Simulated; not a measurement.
YbAs:
```xyz
2
Lattice="0.0000 2.9023 2.9023 2.9023 0.0000 2.9023 2.9023 2.9023 0.0000" Properties=species:S:1:pos:R:3 pbc="T T T"
Yb     0.0000     0.0000     0.0000
As     2.9023     2.9023     2.9023
```

Relaxed with PBE. Special points in fractions of this cell's reciprocal vectors: Γ (0.000, 0.000, 0.000); X (0.500, 0.000, 0.500); U (0.625, 0.250, 0.625); K (0.375, 0.375, 0.750); L (0.500, 0.500, 0.500); W (0.500, 0.250, 0.750).

Question: List the band energies nearest the Fermi level at these points for the unnamed program at the PBE level (PAW).

Answer: In eV from the Fermi level; about four levels below and three above (degenerate sets whole), none deeper than 8.9 eV; points with the same levels are listed once.

```csv
k,below,above
Γ,-0.33 -0.30 -0.30 -0.30,1.46 1.46 1.46
X,-0.35 -0.35 -0.35 -0.27,0.35 0.35 0.86
U,-0.35 -0.32 -0.27 -0.06,2.59 5.52 6.05
L,-0.35 -0.35 -0.30 -0.28,4.60 5.65 5.76 5.76
W,-0.34 -0.34 -0.27 -0.22,4.29 4.29 4.69
```

Space group Fm-3m (rock salt). The workflow started from an entry of the Crystallography Open Database (COD). Its standing as an ambient phase is unchecked. Symmetry was held in the PBE relaxation; its stability against distortions is not shown here. The workflow began spin-polarised and lost its moments, so these are the bands of a non-magnetic state. Real YbAs holds mostly trivalent Yb with a local 4f moment, and a lower magnetic state is not ruled out here. The 4f shell is in the valence. No Hubbard U is applied. Scalar-relativistic: spin–orbit coupling is off, though in Yb it splits the 4f levels by far more than the spacings among those listed just below the Fermi level.

Potentials: the later of the program's two PAW sets.
